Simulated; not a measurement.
## CrSBr as a host for Mg

Level of theory: DFT PBE+D3(BJ), scalar-relativistic, plane waves, PAW.

Cutoff 420 eV; k points 8×6×4 on the computed 6-atom cell (Γ-centred); Gaussian smearing, width 0.02 eV; collinear spin from starting moments 2.97 2.97 0 0 0 0 μB for the host; each changed cell takes a mesh and smearing chosen by its own gap and starts from the host's moments or customary ones, or runs without spin. Cells and atoms are relaxed to the nearest stationary point that keeps the symmetry of their start (forces under 0.02 to 0.04 eV/Å, stress under 0.1 to 0.2 GPa); energies are at zero smearing, without zero-point or thermal terms.

Relaxed host (gap on the mesh 0.34 eV):

```
CELL_PARAMETERS angstrom
3.51310 0.00000 0.00000
0.00000 4.68809 0.00000
0.00000 0.00000 7.92320
ATOMIC_POSITIONS crystal
Cr 0.50000 0.00000 0.87137
Cr 0.00000 0.50000 0.12863
S 0.50000 0.50000 0.92655
S 0.00000 0.00000 0.07345
Br 0.00000 0.00000 0.64670
Br 0.50000 0.50000 0.35330
```

Cases: (1) 2 Mg in a 1×1×1 repeat of the cell, at (0.000 0.500 0.733), (0.500 0.000 0.267) in fractions of that repeat, 2.33 Å from the nearest atom of the relaxed host.

Give the energy per Mg taken from Mg metal (negative: uptake is favourable), the mean voltage, the swelling and the final surroundings.

```csv
case,formula,energy per Mg (eV),mean voltage (V),ΔV (%),principal strains (%),nearest host atoms of the first Mg,gap (eV),moment (μB/cell)
1,MgCrSBr,-0.12,0.06,+24.6,+8.1 +7.7 +7.0,4 (BrS) from 2.46 Å,0,10.0
```

Each ion keeps what symmetry its start has, so a lower place off a symmetric site can be missed, above all for H.

Voltages count 2 electrons per Mg and hold for the ions inside the host, not for its break-up into other phases.

Relaxed structure of case 1:

Space group Pmmn:1 (No. 59). a = 3.797 Å, b = 5.016 Å, c = 8.537 Å, α = 90.00°, β = 90.00°, γ = 90.00°
```csv
atom,site,symmetry,x,y,z
Cr,2b,mm2,0.5000,0.0000,0.9220
S,2a,mm2,0.5000,0.5000,0.8607
Br,2a,mm2,0.0000,0.0000,0.5861
Mg,2b,mm2,0.0000,0.5000,0.6784
```

The state reached may not be the lowest one. The program reads another magnetic order as possibly lower. Moments started parallel, and an antiferromagnetic order may lie lower. An atom lies near a switch of its D3 coefficient C6 between reference coordination numbers, so the dispersion energy changes steeply there and can make or shift the minimum. In MgCrSBr a bond of the host changes by more than 0.6 Å or the volume by a third: the framework has rearranged or swollen or shrunk strongly, and the figure may no longer describe a topotactic step.

Cost: 2 runs of about 8.1 core-minutes in all, on Arm Neoverse V1 (shared hosts).